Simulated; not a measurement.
Total density of states per atom from the unnamed program at the PBEsol level (PAW), in 0.25 eV bins, energy from the Fermi level:

(E (eV), states/eV/atom): (-7.85, 0.38); (-7.60, 0.39); (-7.35, 0.41); (-7.10, 0.45); (-6.85, 0.46); (-6.60, 0.43); (-6.35, 0.40); (-6.10, 0.34); (-5.85, 0.29); (-5.60, 0.25); (-5.35, 0.22); (-5.10, 0.20); (-4.85, 0.19); (-4.60, 0.24); (-4.35, 0.29); (-4.10, 0.32); (-3.85, 0.35); (-3.60, 0.38); (-3.35, 0.41); (-3.10, 0.45); (-2.85, 0.44); (-2.60, 0.45); (-2.35, 0.48); (-2.10, 0.55); (-1.85, 0.62); (-1.60, 0.61); (-1.35, 0.60); (-1.10, 0.59); (-0.85, 0.51); (-0.60, 0.47); (-0.35, 0.48); (-0.10, 0.49); (0.15, 0.49); (0.40, 0.50); (0.65, 0.51); (0.90, 0.51); (1.15, 0.51); (1.40, 0.52); (1.65, 0.52); (1.90, 0.53); (2.15, 0.52); (2.40, 0.53); (2.65, 0.55); (2.90, 0.54); (3.15, 0.60); (3.40, 0.68); (3.65, 0.69); (3.90, 0.68); (4.15, 0.71); (4.40, 0.72); (4.65, 0.70)

Question: Which of these materials gives this?
A. SnSe, zinc blende
B. Mn3Sn, P-3m1 (Mn on 6i, Sn on 2d)
C. Sn3Ge, P-4m2 (Ge on 1a, Sn on 2g, Sn on 1c)
D. Sn, simple hexagonal

Answer: D, Sn, simple hexagonal. Within 0.5 eV of the Fermi level: Sn 5p 80 %, Sn 5s 17 %. Projections are on Löwdin-orthogonalised atomic valence shells; empty p or d shells of many metals are not among them.

Space group P6/mmm (simple hexagonal). The start of the workflow was typed in or built on a structure type; neither database checked (COD, Materials Project) lists it. It is not the phase usual at ambient conditions (space group No. 141). The cell was relaxed with PBEsol under the symmetry of its start; whether a distortion lowers the energy is not shown. Scalar-relativistic: spin–orbit coupling is off unless named, which matters more the heavier the elements.

Potentials: the earlier of the program's two PAW sets. The files were generated under PBE; for other functionals the program regenerates the frozen cores, and for LDA and PBEsol the local potential too.
